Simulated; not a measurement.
The relaxed structure here is a generated cell of MnSi: the first start was made by a random draw of sites in a space group, and the end was not matched to a known phase here, so it may be hypothetical. Known forms of MnSi include space group No. 198.

One stationary structure of MnSi. Computed with r2SCAN (plane waves to 500 eV, PAW, scalar-relativistic).

```
CELL_PARAMETERS angstrom
      4.13927    -4.43235     0.00000
      4.13927     4.43235     0.00000
      0.00000     0.00000     2.74066
ATOMIC_POSITIONS crystal
  Mn 0.50000 0.00000 0.00000
  Mn 0.00000 0.50000 0.00000
  Mn 0.50000 0.50000 0.00000
  Si 0.00000 0.00000 0.50000
  Si 0.72582 0.27418 0.50000
  Si 0.27418 0.72582 0.50000
```

Task: Determine the symmetry and give the standard cell with its independent sites.

Result: Space group Cmmm (No. 65); a = 8.279 Å, b = 8.865 Å, c = 2.741 Å, α = β = γ = 90.00°

```csv
atom,site,symmetry,x,y,z
Mn,4e,..2/m,0.2500,0.2500,0.0000
Mn,2b,mmm,0.0000,0.5000,0.0000
Si,2d,mmm,0.5000,0.5000,0.5000
Si,4j,m2m,0.5000,0.2258,0.5000
```

Task: Give the shortest distances between elements (the closest pairs, up to four, under 3.6 Å).

Result: Mn–Si 2.43 Å; Si–Si 2.43 Å; Mn–Mn 2.74 Å.

```yaml
volume_per_atom: 16.76 Å³
band_gap: zero (metallic)
Density of states at the Fermi level: about 0.42 states/eV/atom (0.05 eV Fermi–Dirac broadening, 8×8×17 k-mesh)
magnetic_moment: net 0.64 μB/atom, ferrimagnetic
```

Spin state reached: ferrimagnetic (net 0.64 μB/atom), from parallel starting moments; other spin orders were not run from this start. r2SCAN tends to overstate moments in metals.

The run could not lose the symmetry of its start, so the end can be a saddle point.
